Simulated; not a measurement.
# How the vibrations of MnRh change with volume

Computed with DFT LDA, scalar-relativistic, plane waves, PAW. Cutoff 420 eV, 14×14×14 k-points (Γ-centred), Gaussian smearing of 0.20 eV. Collinear spin, site moments 3.2, 0.6 μB. Phonons by linear response, acoustic sum rule imposed.

Relaxed structure:
Space group Pm-3m (No. 221). a = 2.954 Å, b = 2.954 Å, c = 2.954 Å, α = 90.00°, β = 90.00°, γ = 90.00°
```json
{"atom": "Mn", "site": "1a", "symmetry": "m-3m", "x": "0.0000", "y": "0.0000", "z": "0.0000"}
{"atom": "Rh", "site": "1b", "symmetry": "m-3m", "x": "0.5000", "y": "0.5000", "z": "0.5000"}
```

In a metal, frequencies depend on the k mesh and the smearing, soft modes most.

Cells at 0.98 and 1.02 times the equilibrium volume were relaxed in shape and atoms as far as symmetry leaves them free; γ = −d ln ν / d ln V, modes matched by rank.

Question: Give the optical frequencies at Γ (cm⁻¹) at the three volumes and the mode Grüneisen parameters.

Answer:
| 0.98 V | V | 1.02 V | γ | degeneracy |
| --- | --- | --- | --- | --- |
| 248 | 238 | 228 | 2.12 | 3 |

Question: What pressures hold the two strained cells, and what bulk modulus follows?

Answer: 4.79 GPa at 0.98 V and -4.28 GPa at 1.02 V, so B = −dP/d ln V ≈ 227 GPa.

Wall times, where recorded: LDA single point (2 runs, 2 atoms), 12 s each; LDA cell relaxation (2 atoms), 28 s; LDA phonon run (3 runs), 91 to 95 s each. They ran on one thread of Arm Neoverse V1 or Arm Neoverse V2. The times give a sense of scale, and aren't a controlled comparison. The hosts were shared with other jobs. The program was a development build.
